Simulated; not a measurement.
**Frozen-phonon scan for CaClF (space group P4/nmm)**

CaClF (space group P4/nmm)

```
CELL_PARAMETERS angstrom
      3.78050     0.00000     0.00000
      0.00000     3.78050     0.00000
      0.00000     0.00000     6.63536
ATOMIC_POSITIONS crystal
  Ca 0.00000 0.50000 0.80365
  Ca 0.50000 0.00000 0.19635
  Cl 0.50000 0.00000 0.64269
  Cl 0.00000 0.50000 0.35731
  F  0.50000 0.50000 0.00000
  F  0.00000 0.00000 0.00000
```

The atoms are displaced by Q × the pattern below (from a DFPT mode at Γ, largest move 1; Q in Å), at fixed cell. It is one choice among 2 degenerate patterns.

```
atom      x       y      z
----  -----  ------  -----
Ca1   0.000  -0.479  0.000
Ca2   0.000  -0.479  0.000
Cl3   0.000   0.006  0.000
Cl4   0.000   0.006  0.000
F5    0.000   1.000  0.000
F6    0.000   1.000  0.000
```

These are LDA (plane waves to 420 eV, PAW, scalar-relativistic) values and carry that method's errors. k mesh 9×9×5 (Γ-centred), Fermi-Dirac smearing 0.05 eV. E stands for the smeared free energy. Compression counts positive. CaClF was relaxed with its symmetry unable to fall. ΔE is measured from the undisplaced structure.

| Q (Å) | ΔE (meV/cell) | P (GPa) | −dE/dQ from forces (eV/Å) |
|---|---|---|---|
| -0.100 | 76.7 | 0.56 | 1.572 |
| -0.083 | 52.9 | 0.39 | 1.291 |
| -0.067 | 33.6 | 0.25 | 1.020 |
| -0.050 | 18.8 | 0.14 | 0.757 |
| -0.033 | 8.3 | 0.06 | 0.501 |
| -0.017 | 2.1 | 0.01 | 0.250 |
| 0.000 | 0.0 | 0.00 | 0.000 |
| 0.017 | 2.1 | 0.01 | -0.250 |
| 0.033 | 8.3 | 0.06 | -0.501 |
| 0.050 | 18.8 | 0.14 | -0.757 |
| 0.067 | 33.6 | 0.25 | -1.020 |
| 0.083 | 52.9 | 0.39 | -1.291 |
| 0.100 | 76.7 | 0.56 | -1.572 |

What the scan shows:

The energy at Q = 0.100 Å comes out as 76.7 meV/cell. Space group of the distorted cell: Pmn2_1 (No. 31), lowered from P4/nmm. Symmetry of the curve: even: the same for both signs. Shape of the curve: a single well with its minimum at or next to zero displacement. Harmonic wavenumber from the curvature (finite differences): 269 cm⁻¹. Wavenumber by perturbation theory (DFPT, on another k mesh): 269 cm⁻¹.

The 13 points together took around 2.3 core-minutes (rough).

(A displaced cell: forces are minus the slopes of the energy, force constants its curvatures, and phonons follow from these.)
